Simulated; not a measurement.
K2Te (anti-fluorite, Fm-3m) at seven volumes, PBE in a plane-wave PAW code, scaled uniformly. One row is withheld.

| V (Å³/atom) | P (GPa) | gap on the k-mesh (eV) |
|---|---|---|
| 42.312 | ? | ? |
| 43.707 | 0.92 | 2.28 |
| 45.102 | 0.42 | 2.21 |
| 46.497 | 0.00 | 2.14 |
| 47.892 | -0.36 | 2.07 |
| 49.287 | -0.67 | 2.01 |
| 50.682 | -0.93 | 1.95 |

**Question.** Fit the shown pressures and predict the withheld one.

**Answer.** P = (3/2)B₀(x^(7/2) − x^(5/2))[1 + (3/4)(B′ − 4)(x − 1)] with x = (V₀/V)^(2/3). Least squares on the six rows gives V₀ = 46.493 Å³/atom, B₀ = 13.0 GPa, B′ = 4.35. At V = 42.312, x = 1.0648 and P = 1.50 GPa. The run itself gave 1.51 GPa.

**Question.** Do the same for the gap.

**Answer.** A parabola in y = ln(V/V₀) gives E_g = 2.14 + (-2.3)y + (1)y² eV; at y = -0.0942 that is 2.36 eV. The run gave 2.36 eV.

The workflow started from an entry of the Crystallography Open Database (COD). Its standing as an ambient phase is unchecked. Symmetry was held in the PBE relaxation; whether a distortion lowers the energy is not shown. Spin–orbit coupling is left out wherever it is not named.

Potentials: the later of the program's two PAW sets.
